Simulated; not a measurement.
# Property card for K$_{2}$Sn$_{2}$O$_{3}$

K$_{2}$Sn$_{2}$O$_{3}$:
```xyz
14
Lattice="-4.1558 4.1558 4.1558 4.1558 -4.1558 4.1558 4.1558 4.1558 -4.1558" Properties=species:S:1:pos:R:3 pbc="T T T"
K      1.9923    -1.9923     2.1635
K      2.1635     1.9923    -1.9923
K      1.9923     1.9923     1.9923
K     -1.9923     2.1635     1.9923
Sn     0.0240     0.0240     0.0240
Sn    -0.0240     4.1318     0.0240
Sn     0.0240    -0.0240     4.1318
Sn     4.1318     0.0240    -0.0240
O     -2.0779     3.9657     4.1558
O      2.0779     0.1901     4.1558
O      4.1558    -2.0779     3.9657
O      4.1558     2.0779     0.1901
O      3.9657     4.1558    -2.0779
O      0.1901     4.1558     2.0779
```

Space group I2_13 (No. 199); conventional cell a = 8.3115 Å, b = 8.3115 Å, c = 8.3115 Å, α = 90.00°, β = 90.00°, γ = 90.00°.

Method: DFT-PBEsol with PAW potentials. Structure relaxed to zero pressure with the same functional. Other levels are named where they apply.

Cell and energy:

```json
{
  "volume_per_atom": "20.51 Å³",
  "density": "4.21 g/cm³",
  "Formation energy from the elements (no fitted shifts)": "-1.45 eV/atom"
}
```

Electronic structure:

```json
{
  "band_gap": "1.07 eV (indirect)",
  "valence_band_maximum": "at H",
  "conduction_band_minimum": "on the Γ–H line, 83 % of the way from Γ (6 equivalent valleys)",
  "smallest_direct_gap_on_the_standard_path": "1.12 eV",
  "electron_effective_mass": "0.42, 0.49, 1.9 mₑ (principal values)",
  "hole_effective_mass": "0.20 mₑ (isotropic)",
  "HSE06 gap on the PBEsol cell": "1.76 eV",
  "Gap with spin–orbit coupling": "0.95 eV"
}
```

Mechanics:

```json
{
  "Bulk modulus (Birch–Murnaghan fit)": "25.0 GPa",
  "Pressure derivative B′": "5.2"
}
```

The workflow started from a Materials Project entry (that database holds measured and hypothetical structures alike); the Crystallography Open Database copy checked does not list it. COD files the formula under space group No. 166. Whether it is the stable phase at ambient conditions was not checked. Symmetry was held in the PBEsol relaxation; whether a distortion lowers the energy is not shown. The references are the lowest solids computed at this level, not always the standard phases (solids in place of the gases). Spin–orbit coupling is left out wherever it is not named.

Potentials: the earlier of the program's two PAW sets. The files were generated under PBE; for other functionals the program regenerates the frozen cores, and for LDA and PBEsol the local potential too.
